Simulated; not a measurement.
GaS:
Space group P6₃/mmc (No. 194); a = b = 3.580 Å, c = 15.591 Å, α = β = 90.00°, γ = 120.00°

| atom | site | symmetry | x | y | z |
|---|---|---|---|---|---|
| Ga | 4f | 3m. | 0.3333 | 0.6667 | 0.1719 |
| S | 4f | 3m. | 0.6667 | 0.3333 | 0.1034 |

Relaxed with r²SCAN+D4.

Question: Tabulate the valence density and the electron localisation function along the shortest Ga–S contact (2.33 Å), plane-wave PAW r²SCAN+D4.

Answer: 

```csv
distance from Ga (Å),density (e/Å³),ELF
0.23,28.82,0.03
0.35,14.16,0.03
0.47,5.74,0.05
0.58,2.25,0.11
0.70,1.08,0.18
0.81,0.69,0.24
0.93,0.55,0.31
1.05,0.53,0.48
1.16,0.57,0.69
1.28,0.67,0.83
1.40,0.82,0.88
1.51,1.00,0.89
1.63,1.16,0.86
1.74,1.21,0.78
1.86,1.09,0.58
1.98,0.78,0.26
2.09,0.40,0.04
```

The density is the valence pseudo-density with augmentation charge, so density and ELF within about 1 Å of a nucleus are not all-electron values.

Space group P6_3/mmc. Symmetry was held in the r²SCAN+D4 relaxation; phonons on a q-mesh show no instability.

Potentials: the later of the program's two PAW sets.
